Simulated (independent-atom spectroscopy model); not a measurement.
Simulated: angle-resolved photoelectron peak ratio of a uniform film on a substrate, with effective attenuation lengths from TPP-2M inelastic mean free paths (nominal band gaps) corrected for elastic scattering by the single-scattering albedo, Dirac-Hartree-Slater cross sections, magic-angle geometry in the dipole approximation. Angles are from the surface normal. Film Co (8.58 g/cm³) on SiO₂ (2.2 g/cm³), photon energy 1486.7 eV, peaks Co 2p3/2 (film) and O 1s (substrate).

Attenuation lengths: 0.917 nm for the film peak in the film, 1.18 nm for the substrate peak in the film and 2.59 nm in the substrate.

Task: The model is R = R∞·[1 − exp(−d/(L_f cos θ))]/exp(−d/(L_s cos θ)), with L_f and L_s the lengths of the film and substrate peaks in the film, and R∞ = 2.957 the ratio of the two bulk signals. How thick is the film?

```
emission angle (°)  film/substrate ratio
                 0                  1.30
                10                  1.33
                20                  1.40
                30                  1.53
                40                  1.77
                45                  1.94
                50                  2.17
                55                  2.49
```

Result: d = 0.36 nm. At normal emission 1 − exp(−d/L_f) = 0.325 and exp(−d/L_s) = 0.737, which gives R ≈ 1.30.
